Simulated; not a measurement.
Given:

TaN (rock salt, space group No. 225), a = 4.3747 Å, b = 4.3747 Å, c = 4.3747 Å, α = 90.00°, β = 90.00°, γ = 90.00°; the cell used has 2 atoms.

This is the PBEsol-relaxed structure.

Question: All from plane-wave PAW PBEsol, unless another level is named. Give the electronic character.

Answer: metallic (no gap).

Question: Predict the formation energy from the elements (no fitted shifts).

Answer: -1.04 eV/atom.

Question: And the density of states at the Fermi level?

Answer: 0.38 states/eV per atom (mean over ±0.08 eV).

Question: Next, the gap with spin–orbit coupling?

Answer: none (metallic).

Space group Fm-3m (rock salt). The PBEsol relaxation kept the symmetry of its start; of distortions, only those at the zone centre were tested. The run is not spin-polarised. The references are the lowest solids computed at this level, not always the standard phases (solids in place of the gases). Scalar-relativistic: spin–orbit coupling is off unless named, which matters more the heavier the elements.

Potentials: the earlier of the program's two PAW sets. The files were generated under PBE; for other functionals the program regenerates the frozen cores, and for LDA and PBEsol the local potential too.
